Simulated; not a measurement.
The relaxed structure here is a generated cell of TaS2: the first start was made by placing the elements on the sites of a structure type, and the end was not matched to a known phase here, so it may be hypothetical. Known forms of TaS2 include space group No. 164.

A relaxed structure of TaS$_{2}$. Space group P2₁/c (No. 14), AFLOW prototype A2B_mP12_14_2e_e (C43, as in ZrO2). These are PBEsol (plane waves to 420 eV, PAW, scalar-relativistic) values and carry that method's errors.

```cif
data_S8Ta4
_chemical_formula_sum 'Ta4 S8'
_space_group_name_H-M_alt 'P 1'
_space_group_IT_number 1
_cell_length_a 5.99381
_cell_length_b 5.79918
_cell_length_c 6.38394
_cell_angle_alpha 90.000
_cell_angle_beta 102.731
_cell_angle_gamma 90.000
loop_
_space_group_symop_operation_xyz
  'x, y, z'
loop_
_atom_site_label
_atom_site_type_symbol
_atom_site_fract_x
_atom_site_fract_y
_atom_site_fract_z
_atom_site_occupancy
Ta1 Ta 0.29466 0.06242 0.21311 1
Ta2 Ta 0.70534 0.56242 0.28689 1
Ta3 Ta 0.70534 0.93758 0.78689 1
Ta4 Ta 0.29466 0.43758 0.71311 1
S1 S 0.06432 0.32155 0.36614 1
S2 S 0.93568 0.82155 0.13386 1
S3 S 0.93568 0.67845 0.63386 1
S4 S 0.06432 0.17845 0.86614 1
S5 S 0.42683 0.74435 0.47558 1
S6 S 0.57317 0.24435 0.02442 1
S7 S 0.57317 0.25565 0.52442 1
S8 S 0.42683 0.75565 0.97558 1
```

```json
{
 "volume_per_atom": "18.04 Å³",
 "band_gap": "zero (metallic)",
 "Density of states at the Fermi level": "about 0.35 states/eV/atom (0.05 eV Fermi–Dirac broadening, 7×7×6 k-mesh)",
 "shortest_distances": "S–Ta 2.39 Å; S–S 2.89 Å",
 "k-mesh": "7×7×6"
}
```

Band energies at high-symmetry points (eV from the Fermi level; labels of this space group; no spin-orbit coupling), from −5 eV up to 1.9 eV:

```csv
point,energies
Γ,-4.87 -4.81 -4.28 -3.83 -3.76 -3.67 -3.45 -3.15 -2.90 -2.90 -2.02 -1.89 -1.20 -1.16 -0.45 -0.18 -0.08 0.44 0.55 0.77 1.25 1.34 1.45 1.76
Z,-4.54 -4.54 -3.97 -3.97 -3.70 -3.70 -3.05 -3.05 -2.84 -2.84 -2.53 -2.53 -1.63 -1.63 -0.41 -0.41 0.41 0.41 0.68 0.68 1.38 1.38 1.80 1.80
D,-4.73 -4.73 -4.09 -4.09 -3.34 -3.34 -2.62 -2.62 -2.51 -2.51 -2.17 -2.17 -0.12 -0.12 0.17 0.17 0.66 0.66 1.51 1.51 1.77 1.77
B,-4.03 -4.03 -3.71 -3.71 -3.32 -3.32 -2.90 -2.90 -2.70 -2.70 -1.67 -1.67 -0.08 -0.08 0.48 0.48 0.89 0.89 1.34 1.34 1.83 1.83
A,-4.70 -4.70 -4.14 -4.14 -3.70 -3.70 -3.59 -3.59 -2.88 -2.88 -2.66 -2.66 -2.00 -2.00 -0.42 -0.42 0.86 0.86 1.08 1.08 1.40 1.40 1.63 1.63
E,-4.99 -4.99 -4.26 -4.26 -4.13 -4.13 -3.72 -3.72 -2.88 -2.88 -2.87 -2.87 -2.12 -2.12 -0.72 -0.72 0.20 0.20 0.83 0.83 1.22 1.22 1.83 1.83 1.83 1.83
C2,-4.92 -4.92 -4.68 -4.68 -4.17 -4.17 -3.66 -3.66 -3.48 -3.48 -3.11 -3.11 -2.76 -2.76 -2.20 -2.20 -0.18 -0.18 0.00 0.00 0.89 0.89 1.40 1.40 1.72 1.72
Y2,-4.58 -4.49 -4.34 -4.24 -3.78 -3.71 -3.45 -3.38 -3.20 -2.78 -2.44 -2.09 -1.52 -1.05 -0.81 -0.54 0.03 0.21 0.77 0.88 1.31 1.38 1.78 1.88
```

No spin polarisation in the result.

The run could not lose the symmetry of its start; a randomly shaken copy of 12 atoms returns to this structure.
